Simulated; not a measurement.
In7O and its competing phases

Theory: DFT PBE, scalar-relativistic, plane waves, PAW. All cells share a 420 eV cutoff and Γ-centred k meshes spaced about 0.3 Å⁻¹ or finer (0.25 for metals, 2π included). No spin polarisation.

The zero of energy is the elements' standard structures at the same level (O₂ as a molecule); no fitted shifts are applied.

Temperature and zero-point effects are left out.

The competitors are the elements and 4 reference phases of this chemical system (from databases or known types: In2O, In2O3, InO, InO2), relaxed at the same level; other known phases may be missing.

The candidate was reached from: a cell proposed by chemical analogy.

```cif
data_structure
_symmetry_space_group_name_H-M 'P 1'
_symmetry_Int_Tables_number 1
_cell_length_a 3.3492
_cell_length_b 3.3492
_cell_length_c 20.2991
_cell_angle_alpha 90.000
_cell_angle_beta 90.000
_cell_angle_gamma 120.000
_cell_volume 197.19
loop_
_atom_site_label
_atom_site_type_symbol
_atom_site_fract_x
_atom_site_fract_y
_atom_site_fract_z
_atom_site_occupancy
In1 In 0.33333 0.66667 0.07573 1
In2 In 0.66667 0.33333 0.92427 1
In3 In 0.66667 0.33333 0.63715 1
In4 In 0.00000 0.00000 0.50000 1
In5 In 0.33333 0.66667 0.36285 1
In6 In 0.66667 0.33333 0.22104 1
In7 In 0.33333 0.66667 0.77896 1
O1 O 0.00000 0.00000 0.00000 1
```

Problem. Into what would it decompose?

Solution. Its formation energy is -0.237 eV/atom. The lowest competing mixture at this composition is this:

```csv
phase,space group,source,share of atoms,ΔE_f (eV/atom)
In,-,element,0.7917,-0.0017
In2O3,Ia-3 (No. 206),Materials Project,0.2083,-1.556
```

The lowest database cell of In (-0.0017) lies slightly below the reference, hence the non-zero entry.

The mixture lies at -0.325 eV/atom, and the candidate lies 88 meV/atom above it (89 meV/atom from unrounded values). The candidate matches no cell in the subsets of the Crystallography Open Database and the Materials Project at hand. It is metastable at best. Phonons aren't part of this comparison.
